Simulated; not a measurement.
CsCl:
```xyz
2
Lattice="0.0000 3.5033 3.5033 3.5033 0.0000 3.5033 3.5033 3.5033 0.0000" Properties=species:S:1:pos:R:3 pbc="T T T"
Cs     0.0000     0.0000     0.0000
Cl     3.5033     3.5033     3.5033
```

Relaxed with r²SCAN. Special points in fractions of this cell's reciprocal vectors: Γ (0.000, 0.000, 0.000); X (0.500, 0.000, 0.500); U (0.625, 0.250, 0.625); K (0.375, 0.375, 0.750); L (0.500, 0.500, 0.500); W (0.500, 0.250, 0.750).

Task: List the band energies nearest the valence-band maximum at these points for the unnamed program at the r²SCAN with spin–orbit coupling level (PAW).

Result: In eV from the valence-band maximum; about four levels below and three above (degenerate sets whole), none deeper than 8.9 eV; points with the same levels are listed once.

```
k                    below                          above
-  -----------------------  -----------------------------
Γ  -0.04 -0.04 -0.04 -0.04  5.41 5.41 7.49 7.49 7.49 7.49
X    -0.07 -0.07 0.00 0.00            5.84 5.84 8.04 8.04
U  -0.21 -0.21 -0.09 -0.09            6.55 6.55 8.29 8.29
L  -0.46 -0.46 -0.40 -0.40            7.35 7.35 8.12 8.12
W  -0.11 -0.11 -0.07 -0.07            7.22 7.22 7.24 7.24
```

Space group Fm-3m (rock salt). The workflow started from a Materials Project entry (that database holds measured and hypothetical structures alike); the Crystallography Open Database files this formula in space group No. 225, but the cells were not matched. It is not the phase usual at ambient conditions (space group No. 221). Symmetry was held in the r²SCAN relaxation; whether a distortion lowers the energy is not shown.

Potentials: the later of the program's two PAW sets.
